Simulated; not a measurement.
Ta2Se:
Space group P4/nmm, origin choice 1 (No. 129); a = b = 3.389 Å, c = 10.680 Å, α = β = γ = 90.00°

```json
[
 {"atom": "Ta", "site": "2c", "symmetry": "4mm", "x": "0.0000", "y": "0.5000", "z": "0.2240"},
 {"atom": "Se", "site": "2c", "symmetry": "4mm", "x": "0.5000", "y": "0.0000", "z": "0.3405"},
 {"atom": "Ta", "site": "2c", "symmetry": "4mm", "x": "0.5000", "y": "0.0000", "z": "0.0714"}
]
```

Relaxed at zero pressure with PBE (plane waves, PAW).

Question: The volume is raised by 6 % and shape and atoms relax at that volume. What pressure results, and how do the axes share the change?

Answer: -0.2 GPa; a 0.0 %, b 0.0 %, c 5.9 %; the energy rises by 1 meV/atom.

Question: Give the new structure.

Answer: 
Space group P4/nmm, origin choice 1 (No. 129); a = b = 3.391 Å, c = 11.311 Å, α = β = γ = 90.00°

```
atom  site  symmetry       x       y       z
----  ----  --------  ------  ------  ------
Ta      2c       4mm  0.0000  0.5000  0.2114
Se      2c       4mm  0.5000  0.0000  0.3217
Ta      2c       4mm  0.5000  0.0000  0.0675
```

The phase is kept; no other phase was compared at this pressure.

The workflow started from an entry of the Crystallography Open Database (COD). Whether it is the stable phase at ambient conditions was not checked. Symmetry was held in the PBE relaxation; whether a distortion lowers the energy is not shown. The run is not spin-polarised. A crystal of weakly bound layers computed without a dispersion correction: the cell and the soft elastic constants depend strongly on that. Spin–orbit coupling is left out wherever it is not named.

Potentials: the later of the program's two PAW sets.
